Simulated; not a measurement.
Zn2SeS in space group R3m (No. 160; Zn on 3a, Zn on 3a, Se on 3a, S on 3a) under volume change, PBEsol in a plane-wave PAW code, shape and atoms relaxed at each volume.

```tsv
V (Å³/atom)	E − E(relaxed) (meV/atom)	P (GPa)	gap on the k-mesh (eV)
18.878	44.3	8.29	1.78
19.500	18.6	5.06	1.66
20.122	4.4	2.33	1.54
20.745	0.0	0.00	1.42
21.367	3.9	-1.97	1.31
21.989	14.9	-3.64	1.21
22.612	31.9	-5.06	1.11
```

Q: What does a third-order Birch–Murnaghan fit give for V₀, B₀ and B′?

A: V₀ = 20.75 Å³/atom, B₀ = 71.2 GPa, B′ = 4.5.

Q: How does the gap respond to pressure near equilibrium?

A: dE_g/d ln V ≈ -3.7 eV, so dE_g/dP = −(dE_g/d ln V)/B₀ ≈ 52 meV/GPa (for the gap sampled on this mesh).

The first step of the workflow began from a Materials Project structure, measured or hypothetical; the Crystallography Open Database copy checked does not list it. Whether it is the stable phase at ambient conditions was not checked. The cell was relaxed with PBEsol under the symmetry of its start; of distortions, only those at the zone centre were tested. Spin–orbit coupling is left out wherever it is not named.

Potentials: the later of the program's two PAW sets.
